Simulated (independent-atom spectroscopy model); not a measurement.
# YAlSi: electron backscattering and penetration

Material: YAlSi, density 4.072 g/cm³ (from a cell in the Crystallography Open Database). Simulated by single-scattering Monte Carlo in a thick homogeneous target (6000 tracks per energy, so values carry statistical noise): Dirac partial-wave elastic cross sections of free atoms and continuous slowing down by the Joy-Luo formula, without straggling or secondary electrons. Tracks are followed down to 3 % of the beam energy or 100 eV, whichever is larger.

Input settings:

```yaml
task: "sem"
elements: ["Y", "Al", "Si"]
counts: [1, 1, 1]
density: 4.072   # g/cm^3
beam_energy: [5, 15, 25]   # keV
tilt: 60   # deg
```

Beam tilt 60° from the normal.

```csv
beam (keV),backscatter coefficient,mean exit energy / beam energy,depth holding 99 % of tracks (nm),median deposition depth (nm),radius holding 90 % of exits (nm)
5,0.48,0.75,210,52,140
15,0.50,0.77,1200,330,790
25,0.49,0.78,2900,780,1900
```

Run: 1.0 s of CPU time on 1 thread of Intel(R) Xeon(R) Processor @ 2.60GHz (shared host), peak memory 0.87 GiB.
